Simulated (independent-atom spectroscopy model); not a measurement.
Model calculation of the refractive index n = 1 − δ + i β from Henke atomic scattering factors, independent atoms; the tables cover 30 eV to 30 keV.

The intended calculation: Mn₇O₁₂, density 5.083 g/cm³, photon energy 2293.2 eV.

Question: This was typed. What does the program do?

```yaml
formula: Mn7O12
density: 5.083   # g/cm3
photon_energy: 2.2932   # eV
```

Answer: It refuses the input: photon energy outside the tables. The energy was typed in keV where eV is read. The sound input gives δ = 1.905e-04 and β = 1.770e-05.
